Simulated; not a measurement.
A run. Input:

Input:
```yaml
crystal:
  lattice:
    - [5.9040406901, 0.0, 0.0]
    - [0.0, 3.564300278, 0.0]
    - [0.0, 0.0, 6.9525908459]
  atoms:
    - { symbol: Ca, position: [0.2505140378, 0.25, 0.8916386354] }
    - { symbol: Ca, position: [0.7494859622, 0.75, 0.1083613646] }
    - { symbol: Ca, position: [0.2494859622, 0.75, 0.3916386354] }
    - { symbol: Ca, position: [0.7505140378, 0.25, 0.6083613646] }
    - { symbol: F, position: [0.4816902866, 0.25, 0.1627196049] }
    - { symbol: F, position: [0.5183097134, 0.75, 0.8372803951] }
    - { symbol: F, position: [0.0183097134, 0.75, 0.6627196049] }
    - { symbol: F, position: [0.9816902866, 0.25, 0.3372803951] }
    - { symbol: F, position: [0.6420505503, 0.75, 0.4243049631] }
    - { symbol: F, position: [0.3579494497, 0.25, 0.5756950369] }
    - { symbol: F, position: [0.8579494497, 0.25, 0.9243049631] }
    - { symbol: F, position: [0.1420505503, 0.75, 0.0756950369] }
kpoints:
  mp_grid: { grid: [5, 8, 4] }
basis: { xc_grid: 2 }
hamiltonian:
  xc: pbesol
  pseudopotentials: { kind: paw }
scf:
  occupations: { method: gaussian, width: 0.01 }
relax:
  f_tol: 0.002
  max_steps: 60
  cell: { stress_tol: 0.015 }
output: { eigenvalues: true }
```

Output (shortened):

```
Pseudopotential: Ca, paw, valence charge 10
Pseudopotential: F, paw, valence charge 7
Functional definition: PBEsol
Crystal: 12 atoms, lattice volume = 146.309 Å³
Basis set: ecut = 420 eV, 2855 PW (Γ), exchange–correlation on 80×48×96 points (8 copies of the dense FFT grid, shifted against one another)
Bands: 60, of which v1, the nominal top of the filled ones, is band 48 counted from 1 (47 counted from 0)
Symmetry: 8 space group operations
Space group: Pnma (ITA 62), of the structure as read, at distance tolerance 5.3e-5 Å
k-points: 45 of 160
SCF iter   1: F=—  HF=-13603.118668 eV  |F-HF|=—  |Δ(HF+E_count)|=         —  Δρ=1.61e-2  dr2=2.41e-1  ethr=1.77e-3  ⟨swp⟩=9.5  Hψ=13055  notcnv=0  defer=3
preconditioner: auto → Resta (q_TF=auto, 2.543 Å⁻¹)
SCF iter   2: F=—  HF=-13603.048349 eV  |F-HF|=—  |Δ(HF+E_count)|=   7.03e-2  Δρ=2.96e-3  dr2=5.18e-3  ethr=2.51e-4  ⟨swp⟩=2.3  Hψ=5189  notcnv=0  defer=302
SCF iter   3: F=—  HF=-13603.047600 eV  |F-HF|=—  |Δ(HF+E_count)|=   7.49e-4  Δρ=1.17e-3  dr2=1.34e-3  ethr=5.40e-6  ⟨swp⟩=2.2  Hψ=3725  notcnv=0  defer=302
SCF iter   4: F=—  HF=-13603.047767 eV  |F-HF|=—  |Δ(HF+E_count)|=   1.66e-4  Δρ=4.37e-4  dr2=1.75e-4  ethr=1.39e-6  ⟨swp⟩=2.1  Hψ=4765  notcnv=0  defer=302
SCF iter   5: F=—  HF=-13603.047782 eV  |F-HF|=—  |Δ(HF+E_count)|=   1.51e-5  Δρ=1.25e-4  dr2=1.44e-5  ethr=1.82e-7  ⟨swp⟩=2.0  Hψ=4378  notcnv=0  defer=302
SCF iter   6: F=—  HF=-13603.047636 eV  |F-HF|=—  |Δ(HF+E_count)|=   1.46e-4  Δρ=2.30e-5  dr2=5.96e-7  ethr=1.49e-8  ⟨swp⟩=2.0  Hψ=4378  notcnv=0  defer=302
SCF iter   7: F=-13603.047637 eV  HF=-13603.047637 eV  |F-HF|=1.11e-8  |Δ(HF+E_count)|=   1.17e-6  Δρ=5.90e-6  dr2=3.10e-8  ethr=1.04e-10  ⟨swp⟩=11.3  Hψ=12501  notcnv=0
SCF 1 converged in 7 iterations: F = -13603.047637 eV  dr2 = 3.10e-8
relax step   1: F+E_penalty+E_count = -13603.04763670 eV  Δ(F+E_penalty+E_count) = +0.000e0 eV  max|allowed force component| = 9.779e-5 eV/Å  Δτ_max = 0.0000 Å  P = -0.009 GPa  Ω = 146.309 Å³  (7 SCF iters, dr2 threshold 1.00e-7 eV, accepted)
Crystal: 12 atoms, lattice volume = 146.309 Å³
iter 1 solved again at ethr=1.51e-7 eV; its pass at ethr=3.10e-3 eV (dr2=1.45e-4 eV) is discarded
SCF iter   1: F=—  HF=-13603.047791 eV  |F-HF|=—  |Δ(HF+E_count)|=         —  Δρ=1.21e-5  dr2=9.07e-8  ethr=1.51e-7  ⟨swp⟩=4.8  Hψ=20955  notcnv=0
preconditioner: auto → Resta (q_TF=auto, 2.543 Å⁻¹)
SCF iter   2: F=—  HF=-13603.047637 eV  |F-HF|=—  |Δ(HF+E_count)|=   1.54e-4  Δρ=4.93e-6  dr2=2.13e-8  ethr=9.45e-11  ⟨swp⟩=3.1  Hψ=6096  notcnv=0
SCF iter   3: F=—  HF=-13603.047637 eV  |F-HF|=—  |Δ(HF+E_count)|=   2.90e-9  Δρ=2.29e-6  dr2=5.06e-9  ethr=2.22e-11  ⟨swp⟩=2.0  Hψ=3750  notcnv=0
SCF iter   4: F=—  HF=-13603.047637 eV  |F-HF|=—  |Δ(HF+E_count)|=   8.10e-9  Δρ=6.64e-7  dr2=5.34e-10  ethr=5.27e-12  ⟨swp⟩=2.8  Hψ=5345  notcnv=0
SCF iter   5: F=—  HF=-13603.047637 eV  |F-HF|=—  |Δ(HF+E_count)|=  5.89e-10  Δρ=6.56e-7  dr2=1.90e-10  ethr=1.00e-12  ⟨swp⟩=2.0  Hψ=3780  notcnv=0
SCF iter   6: F=—  HF=-13603.047637 eV  |F-HF|=—  |Δ(HF+E_count)|=  1.27e-10  Δρ=4.34e-7  dr2=8.24e-11  ethr=1.00e-12  ⟨swp⟩=1.0  Hψ=2700  notcnv=0
SCF iter   7: F=—  HF=-13603.047637 eV  |F-HF|=—  |Δ(HF+E_count)|=  1.00e-10  Δρ=1.50e-7  dr2=1.10e-11  ethr=1.00e-12  ⟨swp⟩=1.0  Hψ=2700  notcnv=0
SCF iter   8: F=-13603.047637 eV  HF=-13603.047637 eV  |F-HF|=1.82e-12  |Δ(HF+E_count)|=  1.64e-11  Δρ=5.70e-8  dr2=1.53e-12  ethr=1.00e-12  ⟨swp⟩=4.5  Hψ=9572  notcnv=0
SCF 2 converged in 8 iterations: F = -13603.047637 eV  dr2 = 1.53e-12
relax step   2: F+E_penalty+E_count = -13603.04763672 eV  Δ(F+E_penalty+E_count) = -1.282e-8 eV  max|allowed force component| = 1.078e-4 eV/Å  Δτ_max = 0.0000 Å  P = -0.009 GPa  Ω = 146.309 Å³  stress off target by 1.13e-2 GPa  SCF on the basis re-selected at …
basis re-selected at this cell: Δ(F+E_penalty+E_count) = -1.282e-8 eV, ΔP = +0.000 GPa vs the last step
the relaxation is at rest under the 8 symmetry operations that the run kept from its start: a minimum is not shown …
SCF converged after 8 iterations
Free energy (F): -13603.047637 eV
Harris-Foulkes:  -13603.047637 eV  (|F-HF|=1.82e-12)
Internal energy: -13603.047637 eV  (E = F + TS)
E sigma→0 (E₀):  -13603.047637 eV
Fermi energy:    8.250249 eV
--- Per-component energies (eV) ---
  E_band       = -639.264131
  E_kinetic    = 2770.595270
  E_local      = -6438.071305  (includes V_loc(G=0)·N_el)
  E_nonlocal   = 847.774846
  E_hartree    = 2234.488656
  E_xc         = -1179.474588
  E_vxc        = -1502.144647  (∫ρ·V_xc dr)
  E_paw        = -4896.910718  (= ΣΔE_a)
  E_vpaw       = -786.411768  (= ΣTr[D̂ρ^β])
  E_aug_tail   = 0.016180  (compensation charges beyond the density's cutoff)
  E_ewald      = -6942.280695
  E_core_change = 0.814718  (= ΣΔE_core)
  E_smearing   =  0.000000  (= −TS)
  E_closure    =  0.000000  (closes the sum)
  Σ components = -13603.047637   (vs F -13603.047637, Δ=0.00e0)
  [band-id]    e_kinetic+e_local+e_nonlocal+2·e_hartree+e_vxc+e_vpaw+e_augmentation_tail = -639.264113   (vs E_band -639.264131, Δ=1.86e-5)
--- Forces (eV/Å), atoms counted from 1 ---
  atom   1  Ca    -0.00000302     0.00000000     0.00002420
  atom   2  Ca     0.00000302     0.00000000    -0.00002420
  atom   3  Ca     0.00000302     0.00000000     0.00002420
  atom   4  Ca    -0.00000302     0.00000000    -0.00002420
  atom   5  F     -0.00006117     0.00000000     0.00006060
  atom   6  F      0.00006117     0.00000000    -0.00006060
  atom   7  F      0.00006117     0.00000000     0.00006060
  atom   8  F     -0.00006117     0.00000000    -0.00006060
  atom   9  F      0.00002472     0.00000000     0.00010778
  atom  10  F     -0.00002472     0.00000000    -0.00010778
  atom  11  F     -0.00002472     0.00000000     0.00010778
  atom  12  F      0.00002472     0.00000000    -0.00010778
  max |Σ_I F_I| component: 2.51e-19 eV/Å
--- Stress (GPa, compression-positive) ---
       -0.008515       0.000000       0.000000
        0.000000      -0.006017       0.000000
        0.000000       0.000000      -0.011263
  P = ⅓ Tr σ = -0.0086 GPa (-0.086 kbar)
--- Band table (eV; the first three rows and the last of 45) ---
  k-point 0: bands = ["-31.4147", "-31.3686", "-31.3620", "-31.3587", "-16.0816", "-15.7416", "-15.6606", "-15.3050", "-15.2373", "-15.0813", "-14.8375", "-14.7699", "-12.5067", "-12.4942", "-12.4465", "-12.4232", "-12.4048", "-12.3975", "-12.3972", …
  k-point 1: bands = ["-31.4094", "-31.3796", "-31.3576", "-31.3573", "-16.0349", "-15.7419", "-15.6715", "-15.3282", "-15.2755", "-15.0945", "-14.8256", "-14.7699", "-12.4854", "-12.4416", "-12.4370", "-12.4053", "-12.4022", "-12.3995", "-12.3952", …
  k-point 2: bands = ["-31.3959", "-31.3959", "-31.3561", "-31.3561", "-15.9046", "-15.9046", "-15.5022", "-15.5022", "-15.1922", "-15.1922", "-14.7850", "-14.7850", "-12.4629", "-12.4629", "-12.4209", "-12.4209", "-12.3970", "-12.3970", "-12.2711", …
  k-point 44: bands = ["-31.3551", "-31.3551", "-31.3481", "-31.3481", "-15.8320", "-15.8320", "-15.7710", "-15.7710", "-14.9846", "-14.9846", "-14.9515", "-14.9515", "-12.5555", "-12.5555", "-12.5295", "-12.5295", "-12.4229", "-12.4229", "-12.3912", …
--- Relaxed structure (1 steps of the walk, 1 accepted, 1 SCFs on fresh bases) ---
  F+E_penalty+E_count = -13603.04763672 eV   max|allowed force component| = 1.078e-4 eV/Å   (the final SCF, on the basis selected at the relaxed cell)
  cell:  # Å, volume = 146.3087 Å³
    - [5.9040406901, 0.0, 0.0]
    - [0.0, 3.564300278, 0.0]
    - [0.0, 0.0, 6.9525908459]
  atoms:
    - { symbol: Ca, position: [0.2505140378, 0.25, 0.8916386354] }
    - { symbol: Ca, position: [0.7494859621999999, 0.75, 0.1083613646] }
    - { symbol: Ca, position: [0.24948596219999997, 0.75, 0.3916386354] }
    - { symbol: Ca, position: [0.7505140377999999, 0.25, 0.6083613645999999] }
    - { symbol: F, position: [0.4816902865999999, 0.25, 0.1627196049] }
    - { symbol: F, position: [0.5183097134, 0.75, 0.8372803951] }
    - { symbol: F, position: [0.018309713399999997, 0.75, 0.6627196048999999] }
    - { symbol: F, position: [0.9816902865999999, 0.25, 0.3372803951] }
    - { symbol: F, position: [0.6420505502999999, 0.75, 0.4243049631] }
    - { symbol: F, position: [0.3579494496999999, 0.25, 0.5756950369] }
    - { symbol: F, position: [0.8579494496999999, 0.25, 0.9243049631] }
    - { symbol: F, position: [0.14205055029999997, 0.75, 0.0756950369] }
```

Cost: about 50 core-seconds (a rough figure) on shared cores.

The workflow started from a Materials Project entry (that database holds measured and hypothetical structures alike); the Crystallography Open Database copy checked does not list it. It is not the phase usual at ambient conditions (space group No. 225). The cell was relaxed with PBEsol under the symmetry of its start; whether a distortion lowers the energy is not shown.

Potentials: the later of the program's two PAW sets.

The program is a plane-wave DFT code.
